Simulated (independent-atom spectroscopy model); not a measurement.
## Sn₂PdAu: electron backscattering and penetration

Material: Sn₂PdAu, density 10.504 g/cm³ (from a DFT-relaxed cell). Monte Carlo simulation with 6000 electron tracks, free-atom Dirac elastic cross sections and the Joy-Luo stopping power; no straggling, secondaries or channelling.

Beam tilt 45° from the normal.

```
beam (keV)  backscatter coefficient  mean exit energy / beam energy  depth holding 99 % of tracks (nm)  median deposition depth (nm)  radius holding 90 % of exits (nm)
         2                     0.48                            0.73                                 31                           7.4                                 16
         7                     0.51                            0.77                                180                            46                                 97
        25                     0.54                            0.79                               1200                           340                                700
```

Run: 0.97 s of CPU time on 1 thread of Intel(R) Xeon(R) Processor @ 2.60GHz (shared host), peak memory 0.87 GiB.
